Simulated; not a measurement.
YOF (space group R-3m)

```
YOF
1.0
    3.73767     2.15794    12.38231
    0.00000     2.15794    12.38231
    1.86884    -1.07897    12.38231
Y O F
4 4 4
Direct
  0.62910   0.74180   0.74180
  0.12910   0.74180   0.74180
  0.87090   0.25820   0.25820
  0.37090   0.25820   0.25820
  0.68940   0.62120   0.62120
  0.18940   0.62120   0.62120
  0.81060   0.37880   0.37880
  0.31060   0.37880   0.37880
  0.93479   0.13042   0.13042
  0.43479   0.13042   0.13042
  0.56521   0.86958   0.86958
  0.06521   0.86958   0.86958
```

The atoms are displaced by Q × the pattern below (from a DFPT mode at T = (0.5, 0.5, 0.5), largest move 1; Q in Å), at fixed cell. (q is in reciprocal vectors of the primitive cell; the cell shown is doubled to hold the pattern.)

```
atom      x      y       z
----  -----  -----  ------
Y1    0.000  0.000   0.927
Y2    0.000  0.000  -0.927
Y3    0.000  0.000  -0.927
Y4    0.000  0.000   0.927
O5    0.000  0.000   1.000
O6    0.000  0.000  -1.000
O7    0.000  0.000  -1.000
O8    0.000  0.000   1.000
F9    0.000  0.000   0.348
F10   0.000  0.000  -0.348
F11   0.000  0.000  -0.348
F12   0.000  0.000   0.348
```

All values below come from LDA (plane waves to 420 eV, PAW, scalar-relativistic). k mesh 10×10×10 (Γ-centred), Fermi-Dirac smearing 0.05 eV. Energies are smeared free energies. Stress and pressure are positive under compression. YOF is run without spin polarisation. YOF was relaxed with its symmetry unable to fall. ΔE is measured from the undisplaced structure.

```csv
Q (Å),ΔE (meV/cell),P (GPa),−dE/dQ from forces (eV/Å)
-0.100,154.0,0.61,3.156
-0.083,106.1,0.42,2.591
-0.067,67.5,0.27,2.047
-0.050,37.8,0.15,1.521
-0.033,16.7,0.07,1.007
-0.017,4.2,0.02,0.501
0.000,0.0,0.00,0.000
0.017,4.2,0.02,-0.501
0.033,16.7,0.07,-1.007
0.050,37.8,0.15,-1.521
0.067,67.5,0.27,-2.047
0.083,106.1,0.42,-2.591
0.100,154.0,0.61,-3.156
```

Read from the data:

The energy at Q = 0.100 Å is 154.0 meV/cell. Space group of the distorted cell: R-3m (No. 166), the same type in a doubled cell. Symmetry of the curve: even: the same for both signs. Shape of the curve: a single well with its minimum at or next to zero displacement. Harmonic wavenumber from the curvature (finite differences): 147 cm⁻¹. Wavenumber by perturbation theory (DFPT, on another k mesh): 147 cm⁻¹.

(For displaced atoms, the force is minus the slope of the energy, and its curvature is a force constant, which sets phonon frequencies.)
